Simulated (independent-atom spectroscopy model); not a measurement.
Simulated ion backscattering from a thin film (Rutherford cross sections with L'Ecuyer screening, mean atomic weights, no energy loss or resonances); ideal resolution, and atoms about as light as the ion give no peak. Conditions: 2 MeV ⁴He ions, scattering angle 165°.

Q: Which composition gives this spectrum?

```tsv
energy (keV)	relative intensity
732	5.1
1757	100.0
```

In this model the signal per atom, relative to the largest, is 0.0219 for the peak at 732, 1.00 for the peak at 1757.

A. Sb₂O₇
B. Sb₃O₁₄
C. Sb₂O₃
D. Sb₃O₇

A: D. Assignments: 732 O, 1757 Sb. Intensity over signal per atom gives O 5.1/0.0219 ≈ 230, Sb 100.0/1.00 ≈ 100, in the ratio 7 : 3.
